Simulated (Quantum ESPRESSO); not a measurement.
```
CELL_PARAMETERS angstrom
      4.76041     0.00000     0.00000
      0.00000     4.76041     0.00000
      0.00000     0.00000     3.80262
ATOMIC_POSITIONS crystal
  C  0.50000 0.50000 0.00000
  C  0.00000 0.00000 0.50000
  O  0.17346 0.17346 0.50000
  O  0.82654 0.82654 0.50000
  O  0.32654 0.67346 0.00000
  O  0.67346 0.32654 0.00000
```
The cell was made here from a computed Materials Project entry: strained by +2 % along the unique axis and by -1 % across it, atoms relaxed (PBE without dispersion, pw.x of a modified build of Quantum ESPRESSO, symmetry kept). The parent is CO2 in P4₂/mnm; whether this form has been observed was not checked. Stability against distortions was not tested.

A lattice sum over point charges, one formal value an element (C +4, O -2), with no Sternheimer factor, costs far less than a self-consistent run. Taken along the main axis of each site's self-consistent tensor, it gives:

```tsv
site	V along that axis, point charges (a.u.)
C (atoms 1, 2)	-0.715
O (atoms 3, 4, 5, 6)	0.722
```

Question: How do the values of PBE PAW (JTH datasets; density from pw.x of Quantum ESPRESSO, gradients reconstructed from it by a script) compare?

Answer: 
```tsv
site	Vzz, PAW (a.u.)	PAW over point charges
C	-0.513	0.7
O	0.729	1.0
```
  Cores are frozen. Against all-electron runs on small test molecules, this scheme's |Vzz| missed by +9 % on C, −2 to +6 % on O.
